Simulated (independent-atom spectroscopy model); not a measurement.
**Simulated characterisation of Zr₃Al₂**

Density 5.319 g/cm³ (from a DFT-relaxed cell); formula mass 328 g/mol; mass fractions Zr 83.5 %, Al 16.5 %.

**X-ray optical constants.** Computed refractive index n = 1 − δ + iβ (Henke tables, independent atoms, no near-edge structure). The attenuation length counts photoabsorption alone, and no critical angle is given where β exceeds 0.3 δ.

```csv
hν (eV),δ,β,attenuation length (μm),critical angle (°)
54.8,1.201e-01,3.840e-02,0.0469,–
91.84,2.710e-02,1.219e-02,0.0881,–
277,4.091e-03,5.462e-03,0.0652,–
423,3.176e-03,2.638e-03,0.0884,–
524.9,2.510e-03,1.533e-03,0.123,–
676.8,1.706e-03,7.149e-04,0.204,–
1190,5.871e-04,1.140e-04,0.727,1.96
1486.7,3.601e-04,5.160e-05,1.29,1.54
1880,2.225e-04,3.436e-05,1.53,1.21
6403.8,2.414e-05,1.791e-06,8.60,0.398
```

The total electron density is 1.43 per Å³.

**Core-loss edges.** Simulated for a thin specimen: atoms × partial cross section (first Born approximation, Dirac-Hartree-Slater continuum), single scattering, no white lines or giant resonances. Listed are K, p, d and f edges from 35 to 3200 eV; where a pair is split by more than 0.35 of the window only the lower edge is given, and overlap of windows is ignored.

Conditions: 80 keV beam, collection semi-angle 10 mrad, window 200 eV.

```
edge (eV)  assignment  relative intensity  cross section (b)
       72     Al L2,3               100.0             203000
      179     Zr M4,5                60.3              81800
      330     Zr M2,3                 5.1               6940
     1559        Al K               0.049                100
     2223       Zr L3               0.046               62.5
```

**Photoelectron survey.** Peak areas are calculated for a homogeneous solid (computed cross sections, dipole angular factors, TPP-2M paths, tabulated binding energies of the elements, no chemical shifts). The TPP-2M gap parameter is set to 0, which shortens the paths if the solid is an insulator. At this photon energy non-dipole terms are ignored and TPP-2M is extrapolated. Listed are full shells bound by more than 14 eV, with kinetic energy above 150 eV and area above 1 % of the strongest (a doublet is listed only if both partners pass the cuts on binding and kinetic energy, and then whole if its stronger partner passes 1 %); Auger lines and the 2s levels of N, O and F are left out, and shallow levels are bands in real solids.

Conditions: photon energy 9251.7 eV, 54.7° between source and analyser.

Peaks as binding energy (eV) (assignment, relative intensity): 27.1 (Zr 4p3/2, 2.5), 28.5 (Zr 4p1/2, 1.4), 50.6 (Zr 4s, 3.7), 117.8 (Al 2s, 1.6), 178.8 (Zr 3d5/2, 2.2), 181.1 (Zr 3d3/2, 1.5), 329.8 (Zr 3p3/2, 18.4), 343.5 (Zr 3p1/2, 10.4), 430.3 (Zr 3s, 21.9), 1559.0 (Al 1s, 22.3), 2223.0 (Zr 2p3/2, 99.9), 2307.0 (Zr 2p1/2, 56.2), 2532.0 (Zr 2s, 100.0).

**Photon attenuation.** Mixture-rule values, computed from tabulated elemental coefficients (Elam et al. 2002): photoabsorption, coherent and incoherent scattering.

```
hν (keV)  μ/ρ (cm²/g)  half-value layer (mm)  photo (%)  coherent (%)  incoherent (%)
    14.8        22.69                 0.0574       94.3           5.3             0.4
      15        21.88                 0.0596       94.2           5.4             0.4
    16.3        17.43                 0.0748       93.4           6.1             0.5
      20        61.03                 0.0214       98.5           1.3             0.2
      40        9.605                  0.136       95.7           3.1             1.3
      50        5.218                  0.250       93.7           3.9             2.4
      80        1.471                  0.886       85.3           6.2             8.5
   140.5       0.3866                   3.37       61.6           8.7            29.7
     200       0.2070                   6.30       40.6           8.4            51.0
     507      0.08579                   15.2        7.4           3.4            89.2
```
